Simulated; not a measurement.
Al₂ZnSe₄ in space group I-4 (No. 82; Al on 2d, Al on 2b, Zn on 2a, Se on 8g), plane-wave PAW PBE, all energies at zero smearing, with the estimated change up to a 700 eV cutoff added, with one set of potentials and settings (totals compare only within such a set). Cell of 7 atoms (2 Al, 1 Zn, 4 Se): -26276.197 eV.

```json
[
 {"element": "Al", "reference phase": "Fm-3m, 1 atoms in the cell", "E (eV/atom)": "-537.5049"},
 {"element": "Zn", "reference phase": "C2/m, 3 atoms in the cell", "E (eV/atom)": "-3319.0295"},
 {"element": "Se", "reference phase": "P3_121, 3 atoms in the cell", "E (eV/atom)": "-5469.0798"}
]
```

Formation energy per atom, worked out: (-26276.197 − 2×(-537.5049) − 1×(-3319.0295) − 4×(-5469.0798))/7 = -0.834 eV/atom (-80 kJ per mol of atoms), at 0 K, without zero-point energy or fitted corrections.

The workflow started from a Materials Project entry (that database holds measured and hypothetical structures alike); the Crystallography Open Database files this formula in space group No. 82, but the cells were not matched. Its standing as an ambient phase is unchecked. Symmetry was held in the PBE relaxation; its stability against distortions is not shown here. The references are the lowest solids computed at this level, not always the standard phases.

Potentials: the later of the program's two PAW sets.
